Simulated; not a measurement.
Input file for the program:

Input:
```yaml
crystal:
  lattice:
    - [0.0, 4.179980363, 4.179980363]
    - [4.179980363, 0.0, 4.179980363]
    - [4.179980363, 4.179980363, 0.0]
  atoms:
    - { symbol: Ga, position: [0.625, 0.625, 0.625] }
    - { symbol: Ga, position: [0.125, 0.625, 0.625] }
    - { symbol: Ga, position: [0.625, 0.125, 0.625] }
    - { symbol: Ga, position: [0.625, 0.625, 0.125] }
    - { symbol: Mg, position: [0.25, 0.25, 0.25] }
    - { symbol: Mg, position: [0.0, 0.0, 0.0] }
    - { symbol: O, position: [0.8637525703, 0.8637525703, 0.8637525703] }
    - { symbol: O, position: [0.4087422892, 0.8637525703, 0.8637525703] }
    - { symbol: O, position: [0.8637525703, 0.4087422892, 0.8637525703] }
    - { symbol: O, position: [0.8637525703, 0.8637525703, 0.4087422892] }
    - { symbol: O, position: [0.3862474297, 0.3862474297, 0.3862474297] }
    - { symbol: O, position: [0.8412577108, 0.3862474297, 0.3862474297] }
    - { symbol: O, position: [0.3862474297, 0.8412577108, 0.3862474297] }
    - { symbol: O, position: [0.3862474297, 0.3862474297, 0.8412577108] }
kpoints:
  mp_grid: { grid: [5, 5, 5] }
basis: { xc_grid: 2 }
hamiltonian:
  xc: pbesol
  pseudopotentials: { kind: paw }
scf:
  occupations: { method: fixed }
output:
  optics: { e_range: [0.0, 15.0], de: 0.05, sigma: 0.1, bands: { spectra_wanted_up_to: 12 eV } }
```

Output (shortened):

```
output.optics: the spectra are integrated over the Brillouin zone by k·p interpolation around the k-points, where levels, occupations, output.optics.sigma and …
Pseudopotential: Ga, paw, valence charge 13
Pseudopotential: Mg, paw, valence charge 10
Pseudopotential: O, paw, valence charge 6
Functional definition: PBEsol
Crystal: 14 atoms, lattice volume = 146.067 Å³
Basis set: ecut = 420 eV, 2837 PW (Γ), exchange–correlation on 80×80×80 points (8 copies of the dense FFT grid, shifted against one another)
Bands: 74, of which v1, the nominal top of the filled ones, is band 60 counted from 1 (59 counted from 0)
Symmetry: 48 space group operations
Space group: Fd-3m (ITA 227), of the structure as read, at distance tolerance 5.3e-5 Å
k-points: 10 of 125
SCF iter   1: F=—  HF=-23294.213183 eV  |F-HF|=—  |Δ(HF+E_count)|=         —  Δρ=1.63e-2  dr2=3.06e-1  ethr=1.77e-3  ⟨swp⟩=4.9  Hψ=2624  notcnv=0  defer=114
preconditioner: auto → Resta (q_TF=auto, 2.640 Å⁻¹)
SCF iter   2: F=—  HF=-23294.123795 eV  |F-HF|=—  |Δ(HF+E_count)|=   8.94e-2  Δρ=2.29e-3  dr2=4.21e-3  ethr=2.55e-4  ⟨swp⟩=2.0  Hψ=1089  notcnv=0  defer=115
SCF iter   3: F=—  HF=-23294.123490 eV  |F-HF|=—  |Δ(HF+E_count)|=   3.04e-4  Δρ=1.11e-3  dr2=1.31e-3  ethr=3.51e-6  ⟨swp⟩=2.0  Hψ=1126  notcnv=0  defer=118
SCF iter   4: F=—  HF=-23294.123532 eV  |F-HF|=—  |Δ(HF+E_count)|=   4.14e-5  Δρ=3.89e-4  dr2=1.27e-4  ethr=1.09e-6  ⟨swp⟩=2.0  Hψ=1126  notcnv=0  defer=118
SCF iter   5: F=—  HF=-23294.123453 eV  |F-HF|=—  |Δ(HF+E_count)|=   7.89e-5  Δρ=9.69e-5  dr2=1.06e-5  ethr=1.05e-7  ⟨swp⟩=2.5  Hψ=1231  notcnv=0  defer=77
SCF iter   6: F=—  HF=-23294.123453 eV  |F-HF|=—  |Δ(HF+E_count)|=   4.64e-8  Δρ=2.78e-5  dr2=8.82e-7  ethr=8.83e-9  ⟨swp⟩=2.6  Hψ=1306  notcnv=0  defer=76
SCF iter   7: F=—  HF=-23294.123454 eV  |F-HF|=—  |Δ(HF+E_count)|=   5.92e-7  Δρ=3.84e-6  dr2=1.70e-8  ethr=7.35e-10  ⟨swp⟩=2.0  Hψ=1264  notcnv=0  defer=76
SCF iter   8: F=—  HF=-23294.123454 eV  |F-HF|=—  |Δ(HF+E_count)|=   6.32e-9  Δρ=9.56e-7  dr2=1.02e-9  ethr=1.41e-11  ⟨swp⟩=2.0  Hψ=1242  notcnv=0  defer=76
SCF iter  10: F=-23294.123454 eV  HF=-23294.123454 eV  |F-HF|=7.28e-12  |Δ(HF+E_count)|=  1.09e-11  Δρ=5.77e-8  dr2=4.14e-12  ethr=1.00e-12  ⟨swp⟩=10.5  Hψ=2919  notcnv=0
SCF 1 converged in 10 iterations: F = -23294.123454 eV  dr2 = 4.14e-12
NSCF: frozen V_eff on 10 k-points
Optics k sum: 0 of 10 k-points
Optics k sum: 1 of 10 k-points
Optics k sum: 2 of 10 k-points
Optics k sum: 3 of 10 k-points
Optics k sum: 4 of 10 k-points
Optics k sum: 5 of 10 k-points
Optics k sum: 6 of 10 k-points
Optics k sum: 7 of 10 k-points
Optics k sum: 8 of 10 k-points
Optics k sum: 9 of 10 k-points
Optics k sum: 10 of 10 k-points
Optics k sum: 0 of 10 k-points
Optics k sum: 1 of 10 k-points
Optics k sum: 2 of 10 k-points
Optics k sum: 3 of 10 k-points
Optics k sum: 4 of 10 k-points
Optics k sum: 5 of 10 k-points
Optics k sum: 6 of 10 k-points
Optics k sum: 7 of 10 k-points
Optics k sum: 8 of 10 k-points
Optics k sum: 9 of 10 k-points
Optics k sum: 10 of 10 k-points
NSCF: frozen V_eff on 1 k-points
NSCF: frozen V_eff on 1 k-points
NSCF: frozen V_eff on 1 k-points
NSCF: frozen V_eff on 1 k-points
output.optics: what the bands over the 102 summed would add to eps1, eps2 and the energy-loss function is held between a lower and an upper bound (7 Lanczos …
SCF converged after 10 iterations
Free energy (F): -23294.123454 eV
Harris-Foulkes:  -23294.123454 eV  (|F-HF|=7.28e-12)
Internal energy: -23294.123454 eV  (E = F + TS)
E sigma→0 (E₀):  -23294.123454 eV
Fermi energy:    7.462059 eV
--- Per-component energies (eV) ---
  E_band       = -715.553580
  E_kinetic    = 2026.805362
  E_local      = -12936.411697  (includes V_loc(G=0)·N_el)
  E_nonlocal   = 2317.128906
  E_hartree    = 5491.170451
  E_xc         = -912.378520
  E_vxc        = -1054.374867  (∫ρ·V_xc dr)
  E_paw        = -9619.343749  (= ΣΔE_a)
  E_vpaw       = -2051.061682  (= ΣTr[D̂ρ^β])
  E_aug_tail   = 0.019375  (compensation charges beyond the density's cutoff)
  E_ewald      = -9664.965521
  E_core_change = 3.851939  (= ΣΔE_core)
  E_smearing   =  0.000000  (= −TS)
  E_closure    =  0.000000  (closes the sum)
  Σ components = -23294.123454   (vs F -23294.123454, Δ=0.00e0)
  [band-id]    e_kinetic+e_local+e_nonlocal+2·e_hartree+e_vxc+e_vpaw+e_augmentation_tail = -715.553699   (vs E_band -715.553580, Δ=-1.20e-4)
--- Band table (eV; the first three rows and the last of 10) ---
  k-point 0: bands = ["-64.3222", "-64.3219", "-31.2785", "-31.2785", "-31.2785", "-31.2765", "-31.2765", "-31.2765", "-10.7959", "-9.2789", "-9.1501", "-9.1501", "-9.1501", "-8.8839", "-8.8839", "-8.8839", "-4.9113", "-4.8808", "-4.8808", "-4.7170", …
  k-point 1: bands = ["-64.3222", "-64.3220", "-31.2786", "-31.2786", "-31.2785", "-31.2765", "-31.2764", "-31.2764", "-10.6901", "-9.4045", "-9.1439", "-9.1439", "-9.1370", "-8.9387", "-8.8969", "-8.8969", "-4.8792", "-4.8530", "-4.8530", "-4.7174", …
  k-point 2: bands = ["-64.3221", "-64.3220", "-31.2787", "-31.2787", "-31.2784", "-31.2765", "-31.2763", "-31.2763", "-10.4410", "-9.7038", "-9.1326", "-9.1326", "-9.1147", "-9.0064", "-8.9193", "-8.9193", "-4.8184", "-4.8184", "-4.8138", "-4.7190", …
  k-point 9: bands = ["-64.3221", "-64.3220", "-31.2789", "-31.2788", "-31.2778", "-31.2772", "-31.2761", "-31.2760", "-10.2132", "-9.8546", "-9.2598", "-9.2057", "-9.0484", "-8.9621", "-8.9497", "-8.9485", "-4.7736", "-4.7630", "-4.7419", "-4.7285", …
```

Cost: about 100 core-seconds (a rough figure) on shared cores.

Symmetry was held in the PBEsol relaxation; of distortions, only those at the zone centre were tested. Spin–orbit coupling is left out wherever it is not named.

Potentials: the later of the program's two PAW sets.

The program is a plane-wave DFT code.
